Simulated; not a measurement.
Cu3PdN:
```
CELL_PARAMETERS angstrom
      3.77751     0.00000     0.00000
      0.00000     3.77751     0.00000
      0.00000     0.00000     3.77751
ATOMIC_POSITIONS crystal
  Cu 0.50000 0.00000 0.00000
  Cu 0.00000 0.50000 0.00000
  Cu 0.00000 0.00000 0.50000
  Pd 0.50000 0.50000 0.50000
  N  0.00000 0.00000 0.00000
```

Relaxed with LDA. Special points in fractions of this cell's reciprocal vectors: Γ (0.000, 0.000, 0.000); X (0.000, 0.500, 0.000); M (0.500, 0.500, 0.000); R (0.500, 0.500, 0.500).

**Question.** List the band energies nearest the Fermi level at these points for LDA in a plane-wave PAW code.

**Answer.** In eV from the Fermi level; about four levels below and three above (degenerate sets whole), none deeper than 8.9 eV; points with the same levels are listed once.

| k | below | above |
|---|---|---|
| Γ | -1.72 -1.72 -1.09 -1.09 -1.09 | 0.08 4.70 4.70 4.70 |
| X | -2.01 -2.01 -1.96 -1.85 -1.13 | 0.55 2.02 5.41 5.41 |
| M | -1.97 -1.97 -1.93 -1.36 | 0.15 3.57 3.57 |
| R | -1.37 -1.37 -1.19 -1.19 -1.19 | 0.34 0.34 0.34 |

Space group Pm-3m (anti-perovskite). The first step of the workflow began from a Materials Project structure, measured or hypothetical; the Crystallography Open Database copy checked does not list it. Its standing as an ambient phase is unchecked. The cell was relaxed with LDA under the symmetry of its start; its stability against distortions is not shown here. The run is not spin-polarised. A small band overlap can be real or an error of a semilocal functional. The Fermi level of a semimetal is unsure by some 0.05 eV on such meshes. Spin–orbit coupling is left out wherever it is not named.

Potentials: the later of the program's two PAW sets.
